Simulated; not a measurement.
**B3Rh: balancing the decomposition**

Level of theory: DFT PBE, scalar-relativistic, plane waves, PAW. All cells share a 420 eV cutoff and Γ-centred k meshes spaced at most about 0.3 Å⁻¹ (about 0.25 or finer for metals, 2π included). No spin polarisation.

Formation energies are uncorrected and refer to the elements' standard structures at the same level.

These are static total energies at zero pressure.

A trial structure of B3Rh (reached from: Co3Rh type (P-6m2); relaxed: space group P-6m2 (No. 187), a = 2.908 Å, c = 4.597 Å) has a formation energy of -0.107 eV/atom. It holds B–B nets (shortest 1.59 Å). At its composition the lowest mixture among the elements and 3 reference phases computed alike (others may be missing) consists of these:

```json
{"phase": "B (solid)", "source": "element", "ΔE_f (eV/atom)": "0.000"}
{"phase": "BRh (P6_3/mmc)", "source": "Materials Project", "ΔE_f (eV/atom)": "-0.393"}
```

Task: Write the balanced decomposition and find its energy per atom, per formula unit and per mole of formula units.

Result: Balancing B and Rh gives B3Rh → 2 B + BRh. The left side holds 4 atoms, and the products take 2/4 (B) and 2/4 (BRh) of them. The mixture therefore lies at 2/4 × (0.000) + 2/4 × (-0.393) = -0.197 eV/atom. The reaction energy is -0.197 − (-0.107) = -0.090 eV/atom. Times 4 atoms that is -0.360 eV per B3Rh, and times 96.485 it is -35 kJ per mole of B3Rh. Decomposition is downhill, so the trial structure is unstable against this mixture.
